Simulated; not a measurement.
The relaxed structure here is a generated cell of CoSi2: the first start was made by placing the elements on the sites of a structure type, and the end was not matched to a known phase here, so it may be hypothetical. Known forms of CoSi2 include space group No. 225.

A relaxed structure of CoSi2. Space group R3m (No. 160). These are PBE (plane waves to 420 eV, PAW, scalar-relativistic) values and carry that method's errors.

```xyz
6
Lattice="1.8700 1.0796 7.2372 -1.8700 1.0796 7.2372 0.0000 -2.1592 7.2372" Properties=species:S:1:pos:R:3 pbc="T T T"
Si     0.0000     0.0000     0.0848
Co     0.0000     0.0000    11.1644
Si     0.0000     0.0000    13.3617
Co     0.0000     0.0000     2.3541
Si     0.0000     0.0000    18.4043
Si     0.0000     0.0000     8.9095
```

```yaml
volume_per_atom: 14.61 Å³
band_gap: zero (metallic)
Density of states at the Fermi level: about 0.46 states/eV/atom (0.05 eV Fermi–Dirac broadening, 15×15×15 k-mesh)
shortest_distances: Co–Si 2.16 Å; Si–Si 2.47 Å; Co–Co 2.67 Å
k-mesh: 15×15×15
```

Band energies at high-symmetry points (eV from the Fermi level; labels of this space group; no spin-orbit coupling), from −5 eV up to 3.6 eV:

| point | energies |
|---|---|
| Γ | -4.61 -3.61 -3.61 -2.85 -2.85 -2.45 -1.80 -1.80 -0.97 -0.97 -0.60 0.29 0.29 1.94 2.25 2.25 2.76 |
| T | -3.60 -3.60 -2.85 -2.85 -2.81 -1.81 -1.81 -1.13 -1.13 -1.01 0.63 0.63 1.96 1.96 2.55 |
| H2 | -4.81 -3.94 -3.60 -3.20 -2.67 -2.19 -1.99 -1.77 -1.59 -1.25 -1.06 -0.80 -0.53 0.79 1.10 3.07 |
| H0 | -4.81 -3.94 -3.60 -3.20 -2.67 -2.19 -1.99 -1.77 -1.59 -1.25 -1.06 -0.80 -0.53 0.79 1.10 3.07 |
| L | -4.61 -3.35 -3.15 -2.48 -2.39 -2.11 -1.95 -1.55 -1.42 -1.20 -0.95 -0.58 -0.31 0.14 2.35 2.66 |
| S0 | -4.73 -4.13 -3.40 -3.30 -2.63 -2.21 -2.00 -1.74 -1.60 -1.23 -1.09 -0.79 -0.53 0.81 1.20 2.77 |
| S2 | -4.73 -4.13 -3.40 -3.30 -2.63 -2.21 -2.00 -1.74 -1.60 -1.23 -1.09 -0.79 -0.53 0.81 1.20 2.77 |
| F | -4.92 -4.04 -3.55 -3.05 -2.57 -2.50 -2.26 -2.02 -1.46 -1.46 -1.36 -1.01 -1.00 -0.09 0.73 1.67 2.49 2.59 |

No spin polarisation in the result. A magnetic state may lie lower.

The run could not lose the symmetry of its start, so the end can be a saddle point.

It was reached from a disturbed copy of a Fm-3m (No. 225) cell (AFLOW prototype AB2_cF12_225_a_c (C1, as in CaF2)), against which it lies +0.34 eV/atom.
